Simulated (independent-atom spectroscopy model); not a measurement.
## X-ray reflectivity of TiO₂ / Fe / Ir / CdTe / Si

Simulated: specular X-ray reflectivity by Parratt recursion with Névot-Croce roughness and Henke factors; no beam divergence or background; θ is the grazing angle of incidence, not 2θ. Photon energy 8047.8 eV; layers from the top.

```
layer  density (g/cm³)  thickness (nm)  roughness of its top (nm)
 TiO₂             3.88            37.1                       0.82
   Fe             6.85            47.2                       0.73
   Ir            21.46            11.4                       0.26
 CdTe             5.18            20.6                       0.76
   Si             2.33       substrate                       0.13
```

(θ (°), log₁₀ R): (0.060, -0.01), (0.070, -0.01), (0.080, -0.01), (0.090, -0.02), (0.100, -0.02), (0.110, -0.02), (0.120, -0.02), (0.130, -0.02), (0.140, -0.03), (0.150, -0.03), (0.160, -0.03), (0.170, -0.03), (0.180, -0.04), (0.190, -0.04), (0.200, -0.05), (0.210, -0.05), (0.220, -0.06), (0.230, -0.06), (0.240, -0.07), (0.250, -0.09), (0.260, -0.11), (0.270, -0.15), (0.280, -0.24), (0.290, -0.56), (0.300, -1.02), (0.310, -0.45), (0.320, -0.43), (0.330, -0.69), (0.340, -1.62), (0.350, -1.28), (0.360, -0.82), (0.370, -0.76), (0.380, -0.88), (0.390, -1.19), (0.400, -1.55), (0.410, -2.37), (0.420, -1.99), (0.430, -1.51), (0.440, -1.76), (0.450, -1.60), (0.460, -1.18), (0.470, -1.25), (0.480, -1.98), (0.490, -2.35), (0.500, -1.66), (0.510, -1.87), (0.520, -1.84), (0.530, -1.33), (0.540, -1.27), (0.550, -1.70), (0.560, -2.43), (0.570, -1.49), (0.580, -1.30), (0.590, -1.50), (0.600, -1.80), (0.610, -1.65), (0.620, -1.65), (0.630, -2.07), (0.640, -2.26), (0.650, -1.75)

The reflectivity stays below one half from 0.29° on. Away from its ends the grid shows 9 minima deeper than 0.02 in log₁₀ R, and log₁₀ R is -1.7 at 0.65°. Above the critical angle this step would barely resolve the fastest fringes.
